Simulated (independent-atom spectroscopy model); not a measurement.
Model calculation of the angle-resolved photoelectron peak ratio of a uniform film on a substrate, with effective attenuation lengths from TPP-2M inelastic mean free paths (nominal band gaps) corrected for elastic scattering by the single-scattering albedo, Dirac-Hartree-Slater cross sections, magic-angle geometry in the dipole approximation. Angles are from the surface normal. Film SiO₂ (1.99 g/cm³) on MgO (3.58 g/cm³), photon energy 5414.7 eV, peaks Si 1s (film) and Mg 1s (substrate).

Attenuation lengths: 8.31 nm for the film peak in the film, 9.38 nm for the substrate peak in the film and 7.19 nm in the substrate.

Problem. The model is R = R∞·[1 − exp(−d/(L_f cos θ))]/exp(−d/(L_s cos θ)), with L_f and L_s the lengths of the film and substrate peaks in the film, and R∞ = 0.7695 the ratio of the two bulk signals. How thick is the film?

```csv
emission angle (°),film/substrate ratio
0,0.273
10,0.277
20,0.293
30,0.321
40,0.370
45,0.407
50,0.456
55,0.524
```

Solution. d = 2.6 nm. At normal emission 1 − exp(−d/L_f) = 0.269 and exp(−d/L_s) = 0.758, which gives R ≈ 0.273.
